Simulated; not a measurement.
Rb2Te:
```
CELL_PARAMETERS angstrom
      0.00000     4.21617     4.21617
      4.21617     0.00000     4.21617
      4.21617     4.21617     0.00000
ATOMIC_POSITIONS crystal
  Rb 0.25000 0.25000 0.25000
  Rb 0.75000 0.75000 0.75000
  Te 0.00000 0.00000 0.00000
```

Cartesian axes are those of the cell as given.

Task: Give the high-frequency dielectric tensor and the Born effective charge tensors of the independent atoms from DFPT, PBEsol (plane waves, PAW).

Result: 
ε∞:
```
3.52  0.00  0.00
0.00  3.52  0.00
0.00  0.00  3.52
```
Z* of atom 1 (Rb), rows: field, columns: displacement, in e:
```
0.97  0.00  0.00
0.00  0.97  0.00
0.00  0.00  0.97
```
Z* of atom 3 (Te), rows: field, columns: displacement, in e:
```
-1.94   0.00   0.00
 0.00  -1.94   0.00
 0.00   0.00  -1.94
```

Static charges for comparison (Bader): Rb1 +0.72, Te3 -1.45 e. Born charges measure polarisation by displacement and can exceed these by far.

Space group Fm-3m (anti-fluorite). The workflow started from a Materials Project entry (that database holds measured and hypothetical structures alike); the Crystallography Open Database copy checked does not list it. Its standing as an ambient phase is unchecked. Symmetry was held in the PBEsol relaxation; its stability against distortions is not shown here. Spin–orbit coupling is left out wherever it is not named.

Potentials: the later of the program's two PAW sets.
